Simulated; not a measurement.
## How the vibrations of InPt3 change with volume

These are results of DFT LDA, scalar-relativistic, plane waves, PAW, not measurements. Cutoff 420 eV, 10×10×10 k-points (Γ-centred), Fermi-Dirac smearing of 0.15 eV. No spin polarisation. Phonons by linear response, acoustic sum rule imposed.

Relaxed structure:
```
In Pt
1.0
     3.96637    0.00000    0.00000
     0.00000    3.96637    0.00000
     0.00000    0.00000    3.96637
In Pt
1 3
Direct
  0.00000 0.00000 0.00000
  0.50000 0.50000 0.00000
  0.00000 0.50000 0.50000
  0.50000 0.00000 0.50000
```

In a metal, frequencies depend on the k mesh and the smearing, soft modes most. Spin–orbit coupling is left out, which can shift energies with elements as heavy as these.

Cells at 0.98 and 1.02 times the equilibrium volume were relaxed in shape and atoms as far as symmetry leaves them free; γ = −d ln ν / d ln V, modes matched by rank.

Problem. Give the optical frequencies at Γ (cm⁻¹) at the three volumes and the mode Grüneisen parameters.

Solution.
```
0.98 V    V  1.02 V     γ  degeneracy
   112  105      98  3.15           3
   126  119     111  3.02           3
   201  191     181  2.67           3
```

Problem. What pressures hold the two strained cells, and what bulk modulus follows?

Solution. 5.19 GPa at 0.98 V and -4.57 GPa at 1.02 V, so B = −dP/d ln V ≈ 244 GPa.

Wall times, where recorded: LDA single point (2 runs, 4 atoms), 4.8 to 6.1 s each; LDA cell relaxation (4 atoms), 29 s; LDA phonon run (3 runs), 2.1 to 2.6 min each. They ran on one thread of Intel Xeon Platinum 8375C (Ice Lake). Each time covers all that its run computed. The hosts were shared, so the times are rough. The program was a development build.
